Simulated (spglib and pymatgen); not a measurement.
## Zn$_{3}$P$_{2}$ in P4₂/nmc

Space group P4₂/nmc, origin choice 1 (No. 137); a = 8.0364 Å, b = 8.0364 Å, c = 11.3200 Å, α = 90.00°, β = 90.00°, γ = 90.00°

```
atom  site  symmetry       x       y       z
----  ----  --------  ------  ------  ------
Zn      8g       .m.  0.2175  0.0000  0.1065
Zn      8g       .m.  0.2826  0.0000  0.3850
Zn      8g       .m.  0.0000  0.2467  0.3525
P       4c      2mm.  0.0000  0.0000  0.2461
P       4d      2mm.  0.5000  0.0000  0.2457
P       8f       ..2  0.2541  0.2541  0.0000
```

### Question
Generate every atomic position in the conventional cell.

### Answer
40 atoms, in fractional coordinates:

```tsv
atom	x	y	z
Zn	0.0000	0.2175	0.8935
Zn	0.0000	0.7825	0.8935
Zn	0.2175	0.0000	0.1065
Zn	0.2825	0.5000	0.3935
Zn	0.5000	0.2825	0.6065
Zn	0.5000	0.7175	0.6065
Zn	0.7175	0.5000	0.3935
Zn	0.7825	0.0000	0.1065
Zn	0.0000	0.2826	0.6150
Zn	0.0000	0.7174	0.6150
Zn	0.2174	0.5000	0.1150
Zn	0.2826	0.0000	0.3850
Zn	0.5000	0.2174	0.8850
Zn	0.5000	0.7826	0.8850
Zn	0.7174	0.0000	0.3850
Zn	0.7826	0.5000	0.1150
Zn	0.0000	0.2467	0.3525
Zn	0.0000	0.7533	0.3525
Zn	0.2467	0.0000	0.6475
Zn	0.2533	0.5000	0.8525
Zn	0.5000	0.2533	0.1475
Zn	0.5000	0.7467	0.1475
Zn	0.7467	0.5000	0.8525
Zn	0.7533	0.0000	0.6475
P	0.0000	0.0000	0.2461
P	0.0000	0.0000	0.7539
P	0.5000	0.5000	0.2539
P	0.5000	0.5000	0.7461
P	0.0000	0.5000	0.2543
P	0.0000	0.5000	0.7543
P	0.5000	0.0000	0.2457
P	0.5000	0.0000	0.7457
P	0.2459	0.2459	0.5000
P	0.2459	0.7541	0.5000
P	0.2541	0.2541	0.0000
P	0.2541	0.7459	0.0000
P	0.7459	0.2541	0.0000
P	0.7459	0.7459	0.0000
P	0.7541	0.2459	0.5000
P	0.7541	0.7541	0.5000
```

Structure: Materials Project mp-2071, relaxed with DFT. Analysis: spglib and pymatgen, 0.01 Å.
